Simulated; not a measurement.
A run. Input:

Input:
```yaml
crystal:
  lattice:
    - [2.0091700888, -1.9309038026, 0.0]
    - [2.0091700888, 1.9309038026, 0.0]
    - [0.0, 0.0, 3.9045561017]
  atoms:
    - { symbol: H, position: [0.9281122851, 0.0718877149, 0.0686318099] }
    - { symbol: H, position: [0.0718877149, 0.9281122851, 0.9313681901] }
    - { symbol: H, position: [0.5718877149, 0.4281122851, 0.5686318099] }
    - { symbol: H, position: [0.4281122851, 0.5718877149, 0.4313681901] }
kpoints:
  mp_grid: { grid: [10, 10, 7] }
basis: { xc_grid: 2 }
hamiltonian:
  xc: lda
  pseudopotentials: { kind: paw }
scf:
  occupations: { method: gaussian, width: 0.01 }
relax:
  f_tol: 0.01
  max_steps: 60
  cell: { stress_tol: 0.03 }
output: { eigenvalues: true }
```

Output (shortened):

```
Pseudopotential: H, paw, valence charge 1
Functional definition: SPW92
Crystal: 4 atoms, lattice volume = 30.296 Å³
Basis set: ecut = 420 eV, 601 PW (Γ), exchange–correlation on 40×40×54 points (8 copies of the dense FFT grid, shifted against one another)
Bands: 6, of which v1, the nominal top of the filled ones, is band 2 counted from 1 (1 counted from 0)
Symmetry: 8 space group operations
Space group: Cmce (ITA 64), of the structure as read, at distance tolerance 3.1e-5 Å
k-points: 124 of 700
SCF iter   1: F=—  HF=-62.155318 eV  |F-HF|=—  |Δ(HF+E_count)|=         —  Δρ=1.03e-2  dr2=2.30e-2  ethr=1.77e-3  ⟨swp⟩=3.4  Hψ=5559  notcnv=0
preconditioner: auto → none
SCF iter   2: F=—  HF=-62.147414 eV  |F-HF|=—  |Δ(HF+E_count)|=   7.90e-3  Δρ=3.62e-3  dr2=2.86e-3  ethr=5.75e-4  ⟨swp⟩=1.0  Hψ=1736  notcnv=0
SCF iter   3: F=—  HF=-62.146332 eV  |F-HF|=—  |Δ(HF+E_count)|=   1.08e-3  Δρ=1.64e-4  dr2=2.42e-6  ethr=7.15e-5  ⟨swp⟩=2.9  Hψ=1248  notcnv=0
SCF iter   4: F=—  HF=-62.146333 eV  |F-HF|=—  |Δ(HF+E_count)|=   7.79e-7  Δρ=9.88e-6  dr2=1.38e-8  ethr=6.04e-8  ⟨swp⟩=1.6  Hψ=870  notcnv=0
iter 5 did not close the SCF: its close was put off for the readings that it lacked (scf_convergence_deferred on its scf_iter line)
SCF iter   5: F=-62.146333 eV  HF=-62.146333 eV  |F-HF|=1.15e-10  |Δ(HF+E_count)|=  3.36e-10  Δρ=6.87e-7  dr2=1.06e-10  ethr=3.44e-10  ⟨swp⟩=2.0  Hψ=965  notcnv=0
SCF iter   6: F=-62.146333 eV  HF=-62.146333 eV  |F-HF|=2.06e-13  |Δ(HF+E_count)|=  1.25e-10  Δρ=5.27e-8  dr2=4.53e-13  ethr=2.64e-12  ⟨swp⟩=1.0  Hψ=2105  notcnv=0
SCF 1 converged in 6 iterations: F = -62.146333 eV  dr2 = 4.53e-13
relax step   1: F+E_penalty+E_count = -62.14633317 eV  Δ(F+E_penalty+E_count) = +0.000e0 eV  max|allowed force component| = 1.454e-3 eV/Å  Δτ_max = 0.0000 Å  P = -0.039 GPa  Ω = 30.296 Å³  (6 SCF iters, dr2 threshold 1.00e-7 eV, accepted)
Crystal: 4 atoms, lattice volume = 30.237 Å³
iter 1 solved again at ethr=1.37e-7 eV; its pass at ethr=3.10e-3 eV (dr2=5.47e-6 eV) is discarded
SCF iter   1: F=—  HF=-62.146439 eV  |F-HF|=—  |Δ(HF+E_count)|=         —  Δρ=1.39e-4  dr2=5.41e-6  ethr=1.37e-7  ⟨swp⟩=1.0  Hψ=6469  notcnv=0
preconditioner: auto → none
SCF iter   2: F=—  HF=-62.146438 eV  |F-HF|=—  |Δ(HF+E_count)|=   1.33e-6  Δρ=5.34e-5  dr2=8.27e-7  ethr=1.35e-7  ⟨swp⟩=1.0  Hψ=744  notcnv=0
SCF iter   3: F=—  HF=-62.146438 eV  |F-HF|=—  |Δ(HF+E_count)|=   1.29e-7  Δρ=7.02e-6  dr2=4.27e-9  ethr=2.07e-8  ⟨swp⟩=2.0  Hψ=988  notcnv=0
SCF iter   4: F=-62.146438 eV  HF=-62.146438 eV  |F-HF|=1.84e-10  |Δ(HF+E_count)|=   2.33e-9  Δρ=1.43e-6  dr2=3.55e-10  ethr=1.06e-10  ⟨swp⟩=3.0  Hψ=1613  notcnv=0
SCF 2 converged in 4 iterations: F = -62.146438 eV  dr2 = 3.55e-10
relax step   2: F+E_penalty+E_count = -62.14643799 eV  Δ(F+E_penalty+E_count) = -1.048e-4 eV  max|allowed force component| = 1.482e-4 eV/Å  Δτ_max = 0.0002 Å  P = -0.020 GPa  Ω = 30.237 Å³  energy of the carried Pulay correction = +9.488e-5 eV  (4 SCF iters, …
Crystal: 4 atoms, lattice volume = 30.153 Å³
Basis set: ecut = 420 eV, 593 PW (Γ), exchange–correlation on 40×40×54 points (8 copies of the dense FFT grid, shifted against one another)
iter 1 solved again at ethr=2.57e-7 eV; its pass at ethr=3.10e-3 eV (dr2=1.03e-5 eV) is discarded
SCF iter   1: F=—  HF=-62.146583 eV  |F-HF|=—  |Δ(HF+E_count)|=         —  Δρ=1.90e-4  dr2=1.02e-5  ethr=2.57e-7  ⟨swp⟩=1.0  Hψ=6468  notcnv=0
preconditioner: auto → none
SCF iter   2: F=—  HF=-62.146580 eV  |F-HF|=—  |Δ(HF+E_count)|=   2.36e-6  Δρ=7.41e-5  dr2=1.58e-6  ethr=2.55e-7  ⟨swp⟩=1.0  Hψ=744  notcnv=0
SCF iter   3: F=—  HF=-62.146580 eV  |F-HF|=—  |Δ(HF+E_count)|=   1.85e-7  Δρ=1.01e-5  dr2=8.75e-9  ethr=3.95e-8  ⟨swp⟩=2.0  Hψ=988  notcnv=0
SCF iter   4: F=—  HF=-62.146580 eV  |F-HF|=—  |Δ(HF+E_count)|=   5.02e-9  Δρ=1.88e-6  dr2=6.13e-10  ethr=2.19e-10  ⟨swp⟩=1.8  Hψ=912  notcnv=0
SCF iter   5: F=-62.146580 eV  HF=-62.146580 eV  |F-HF|=2.44e-12  |Δ(HF+E_count)|=  2.46e-10  Δρ=1.76e-7  dr2=5.13e-12  ethr=1.00e-12  ⟨swp⟩=3.4  Hψ=2600  notcnv=0
SCF 3 converged in 5 iterations: F = -62.146580 eV  dr2 = 5.13e-12
relax step   3: F+E_penalty+E_count = -62.14658007 eV  Δ(F+E_penalty+E_count) = -1.421e-4 eV  max|allowed force component| = 1.251e-4 eV/Å  Δτ_max = 0.0003 Å  P = +0.001 GPa  Ω = 30.153 Å³  energy of the carried Pulay correction = +2.316e-4 eV  (5 SCF iters, accepted)
Crystal: 4 atoms, lattice volume = 30.153 Å³
iter 1 solved again at ethr=1.39e-7 eV; its pass at ethr=3.10e-3 eV (dr2=5.54e-6 eV) is discarded
SCF iter   1: F=—  HF=-62.146340 eV  |F-HF|=—  |Δ(HF+E_count)|=         —  Δρ=2.03e-5  dr2=1.19e-8  ethr=1.39e-7  ⟨swp⟩=2.0  Hψ=7552  notcnv=0
preconditioner: auto → none
SCF iter   2: F=—  HF=-62.146340 eV  |F-HF|=—  |Δ(HF+E_count)|=   1.27e-8  Δρ=1.02e-5  dr2=2.86e-9  ethr=2.97e-10  ⟨swp⟩=1.0  Hψ=746  notcnv=0
SCF iter   3: F=-62.146340 eV  HF=-62.146340 eV  |F-HF|=1.30e-12  |Δ(HF+E_count)|=   7.09e-9  Δρ=1.57e-7  dr2=1.80e-12  ethr=1.00e-12  ⟨swp⟩=4.0  Hψ=2610  notcnv=0
SCF 4 converged in 3 iterations: F = -62.146340 eV  dr2 = 1.80e-12
relax step   4: F+E_penalty+E_count = -62.14633996 eV  Δ(F+E_penalty+E_count) = +2.401e-4 eV  max|allowed force component| = 1.955e-4 eV/Å  Δτ_max = 0.0000 Å  P = -0.006 GPa  Ω = 30.153 Å³  stress off target by 1.07e-2 GPa  SCF on the basis re-selected at …
basis re-selected at this cell: Δ(F+E_penalty+E_count) = +2.401e-4 eV, ΔP = -0.007 GPa vs the last step
the relaxation is at rest under the 8 symmetry operations that the run kept from its start: a minimum is not shown …
SCF converged after 3 iterations
Stability not checked: this state was not tested for a lower state beside it, because too few of the mixer's solves of this state at the end of the SCF gave a …
Free energy (F): -62.146340 eV
Harris-Foulkes:  -62.146340 eV  (|F-HF|=1.30e-12)
Internal energy: -62.146340 eV  (E = F + TS)
E sigma→0 (E₀):  -62.146340 eV
Fermi energy:    -2.503627 eV
--- Per-component energies (eV) ---
  E_band       = -31.220226
  E_kinetic    = 51.786891
  E_local      = -70.785604  (includes V_loc(G=0)·N_el)
  E_nonlocal   = 6.288750
  E_hartree    = 14.029325
  E_xc         = -33.734235
  E_vxc        = -44.044376  (∫ρ·V_xc dr)
  E_paw        = -1.969811  (= ΣΔE_a)
  E_vpaw       = -2.519699  (= ΣTr[D̂ρ^β])
  E_aug_tail   = -0.004831  (compensation charges beyond the density's cutoff)
  E_ewald      = -27.756825
  E_smearing   =  0.000000  (= −TS)
  E_closure    = 0.000000  (closes the sum)
  Σ components = -62.146340   (vs F -62.146340, Δ=0.00e0)
  [band-id]    e_kinetic+e_local+e_nonlocal+2·e_hartree+e_vxc+e_vpaw+e_augmentation_tail = -31.220220   (vs E_band -31.220226, Δ=6.04e-6)
--- Forces (eV/Å), atoms counted from 1 ---
  atom   1  H      0.00000000     0.00013873     0.00019549
  atom   2  H      0.00000000    -0.00013873    -0.00019549
  atom   3  H      0.00000000    -0.00013873     0.00019549
  atom   4  H      0.00000000     0.00013873    -0.00019549
  max |Σ_I F_I| component: 0.0 eV/Å
--- Stress (GPa, compression-positive) ---
       -0.010664       0.000000       0.000000
        0.000000      -0.004550       0.000000
        0.000000       0.000000      -0.002417
  P = ⅓ Tr σ = -0.0059 GPa (-0.059 kbar)
--- Band table (eV; the first three rows and the last of 124) ---
  k-point 0: bands = ["-10.9712", "-6.3897", "2.5368", "9.0324", "10.4220", "10.7110"]
  k-point 1: bands = ["-10.8162", "-6.7604", "2.9124", "8.7042", "10.6700", "10.9448"]
  k-point 2: bands = ["-10.3592", "-7.6478", "3.8389", "7.6780", "10.9927", "12.3743"]
  k-point 123: bands = ["-6.5748", "-6.4269", "3.9649", "4.8945", "5.6427", "7.0419"]
--- Relaxed structure (3 steps of the walk, 3 accepted, 1 SCFs on fresh bases) ---
  F+E_penalty+E_count = -62.14633996 eV   max|allowed force component| = 1.955e-4 eV/Å   (the final SCF, on the basis selected at the relaxed cell)
  cell:  # Å, volume = 30.1526 Å³
    - [2.005449614838885, -1.9279563400536026, 0.0]
    - [2.005449614838885, 1.9279563400536026, 0.0]
    - [0.0, 0.0, 3.8992885763490643]
  atoms:
    - { symbol: H, position: [0.928018800245445, 0.07198119975455503, 0.06872687493492198] }
    - { symbol: H, position: [0.07198119975455503, 0.928018800245445, 0.931273125065078] }
    - { symbol: H, position: [0.571981199754555, 0.4280188002454451, 0.568726874934922] }
    - { symbol: H, position: [0.4280188002454451, 0.571981199754555, 0.431273125065078] }
```

Cost: around 7 core-seconds (rough) on shared cores.

The workflow started from a Materials Project entry (that database holds measured and hypothetical structures alike); the Crystallography Open Database copy checked does not list it. It is not the usual solid phase (space group No. 194). The LDA relaxation kept the symmetry of its start; its stability against distortions is not shown here. The substance is a gas or liquid at ambient conditions. A crystal of weakly bound units computed without a dispersion correction: the cell and the soft elastic constants depend strongly on that.

Potentials: the later of the program's two PAW sets.

The program is a plane-wave DFT code.
